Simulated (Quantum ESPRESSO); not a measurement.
```
Li4C2O5S
1.0
    4.88752    -0.25661     0.00000
   -2.66599     4.61764     0.00000
    0.00000     0.00000     5.68876
Li C S O
4 2 1 5
Cartesian
  2.01305   1.61045   2.87758
 -0.17968   3.42289   2.87758
 -0.17968   3.42289  -0.03320
  2.01305   1.61045  -0.03320
  0.21113  -0.36568   4.26657
  0.03672  -0.06360   1.42219
 -0.84323   1.46052   1.42219
 -1.79436   3.10792   4.26657
  3.81044  -0.65837   4.26657
  1.31842  -0.03634   1.42219
  1.59379   3.20107   1.42219
  0.88647   0.73191   4.26657
```
The cell was made here from a computed Materials Project entry: one of 6 O replaced by S, cell and atoms relaxed (PBE without dispersion, pw.x of a modified build of Quantum ESPRESSO, symmetry kept). The parent is Li2CO3 in P6₃/mcm; whether this form has been observed was not checked. The swapped cell is a model, not a known phase. Stability against distortions was not tested.

A lattice sum over point charges, one formal value an element (Li +1, C +4, O -2, S -2), with no Sternheimer factor, costs far less than a self-consistent run. Taken along the main axis of each site's self-consistent tensor, it gives:

| site | V along that axis, point charges (a.u.) |
|---|---|
| C1 (atom 5) | 0.425 |
| C2 (atom 6) | 0.354 |
| S (atom 7) | 0.182 |
| O3 (atoms 10, 11) | -0.286 |

### Question
How do the values of PBE PAW (JTH datasets; density from pw.x of Quantum ESPRESSO, gradients reconstructed from it by a script) compare?

### Answer
```json
[
 {"site": "C1", "Vzz, PAW (a.u.)": "0.379", "PAW over point charges": "0.9"},
 {"site": "C2", "Vzz, PAW (a.u.)": "0.409", "PAW over point charges": "1.2"},
 {"site": "S", "Vzz, PAW (a.u.)": "2.095", "PAW over point charges": "12"},
 {"site": "O3", "Vzz, PAW (a.u.)": "-1.248", "PAW over point charges": "4.4"}
]
```
  Cores are frozen. Against all-electron runs on small test molecules, this scheme's |Vzz| missed by +9 % on C, −3 % on S, −2 to +6 % on O. Where η passes 0.9 the sign of Vzz means little.
